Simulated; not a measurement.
## Quadrupolar parameters in CsTlF₄

The cell is a computed structure from the Materials Project (it need not be an observed phase), atoms as given.

Space group Pca2_1 (No. 29); a = 8.5611, b = 6.6809, c = 8.7269 Å.

| site | Wyckoff | site symmetry | x | y | z |
| --- | --- | --- | --- | --- | --- |
| Cs | 4a | 1 | 0.1969 | 0.5133 | 0.1981 |
| Tl | 4a | 1 | 0.9941 | 0.0005 | 0.4469 |
| F9 | 4a | 1 | 0.0613 | 0.2923 | 0.5040 |
| F13 | 4a | 1 | 0.0133 | 0.0931 | 0.1972 |
| F17 | 4a | 1 | 0.7437 | 0.1217 | 0.4398 |
| F21 | 4a | 1 | 0.4204 | 0.2912 | 0.3939 |

One atom of each set is listed.

Level of theory: DFT, PBE, plane waves and PAW, scalar-relativistic, 420 eV cutoff, Γ-centred 3×4×3 k-points, Fermi–Dirac smearing 0.02 eV.

C_Q = eQV_zz/h, which is 24.18 MHz for Q = 1 b and V_zz = 10²¹ V/m²; η = (V_xx − V_yy)/V_zz.

¹³³Cs: I = 7/2, Q = -3.430 mb. Nuclear quadrupole moments: year-2017 set (Pyykkö).

| site | atoms | first shell | V_zz (10²¹ V/m²) | η | C_Q (MHz) |
| --- | --- | --- | --- | --- | --- |
| Cs | 4 | 9 F at 2.96–3.36 Å; also 1 F at 3.77 Å | 5.48 | 0.47 | -0.454 |
| Tl | 4 | 6 F at 2.09–2.29 Å | -24.9 | 0.18 | – |
| F9 | 4 | 1 Tl at 2.09 Å; also 3 Cs at 3.06–3.26 Å | 15.66 | 0.04 | – |
| F13 | 4 | 2 Tl at 2.27 Å, angle 148°; also 1 Cs at 3.22 Å | 12.69 | 0.22 | – |
| F17 | 4 | 2 Tl at 2.29 Å, angle 138°; also 1 Cs at 3.25 Å | 11.27 | 0.34 | – |
| F21 | 4 | 1 Tl at 2.10 Å; also 3 Cs at 2.96–3.20 Å | 15.60 | 0.04 | – |

At F9 and F21 V_zz points along its bond to Tl (within 1°) in each case. At F13 and F17 V_zz runs parallel to the line that joins its two neighbours (within 1°) in each case.

Tl, F have no stable isotope with a ground-state quadrupole moment in the table, so no C_Q is given.

Spin–orbit coupling is left out, which by the program's warning shifts gradients at and beside heavy atoms such as Tl by some per cent, and by up to a factor of two.

Hardware: 2 threads of Intel Xeon Processor @ 2.50GHz (Skylake/Cascade Lake) (x86_64; 62 cores open to the job, memory cap 5.0 GiB, no GPU), a shared host with a load of 0.9 a core. Wall time 92 s, CPU time 3 min, peak memory 1.3 GiB.
